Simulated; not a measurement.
A starting guess for Si:

```
CELL_PARAMETERS angstrom
     -3.31800     3.31800     3.31800
      3.31800    -3.31800     3.31800
      3.31800     3.31800    -3.31800
ATOMIC_POSITIONS crystal
  Si 0.20060 0.20060 0.20060
  Si 0.50000 0.00000 0.29940
  Si 0.29940 0.50000 0.00000
  Si 0.00000 0.29940 0.50000
  Si 0.79940 0.79940 0.79940
  Si 0.50000 0.00000 0.70060
  Si 0.70060 0.50000 0.00000
  Si 0.00000 0.70060 0.50000
```

Problem. What pressure and largest force component does plane-wave PAW PBEsol find here?

Solution. -0.6 GPa and 0.16 eV/Å.

Problem. Cell and atoms are relaxed under the start's symmetry. What changes?

Solution. The volume shrinks by 1.7 % and the energy changes by -4 meV/atom; space group Ia-3. Structure at the end of this first relaxation, on a coarse k-mesh:
```
CELL_PARAMETERS angstrom
     -3.29951     3.29951     3.29951
      3.29951    -3.29951     3.29951
      3.29951     3.29951    -3.29951
ATOMIC_POSITIONS crystal
  Si 0.20508 0.20508 0.20508
  Si 0.50000 0.00000 0.29492
  Si 0.29492 0.50000 0.00000
  Si 0.00000 0.29492 0.50000
  Si 0.79492 0.79492 0.79492
  Si 0.50000 0.00000 0.70508
  Si 0.70508 0.50000 0.00000
  Si 0.00000 0.70508 0.50000
```

The workflow started from an entry of the Crystallography Open Database (COD), which files this formula under 3 space groups. It is not the phase usual at ambient conditions (space group No. 227). The cell was relaxed with PBEsol under the symmetry of its start; its stability against distortions is not shown here.

Potentials: the earlier of the program's two PAW sets. The files were generated under PBE; for other functionals the program regenerates the frozen cores, and for LDA and PBEsol the local potential too.
